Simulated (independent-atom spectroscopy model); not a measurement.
Ion backscattering of SbRh₃

Material: SbRh₃, density 11.787 g/cm³ (from a DFT-relaxed cell). Simulated ion backscattering from a thin film (Rutherford cross sections with L'Ecuyer screening, mean atomic weights, no energy loss or resonances); ideal resolution, and atoms about as light as the ion give no peak.

Conditions: 2.3 MeV ⁴He ions, scattering angle 170°.

```csv
energy (keV),assignment,relative intensity,kinematic factor,cross section (b/sr)
1971,Rh,100.0,0.8569,1.99
2019,Sb,42.8,0.8776,2.56
```

Q: How do the shares of the listed intensity compare with the atomic fractions?

A: Rh: 70.0 % of the intensity, 75.0 % of the atoms; Sb: 30.0 % of the intensity, 25.0 % of the atoms. The Rutherford cross section grows roughly as Z².
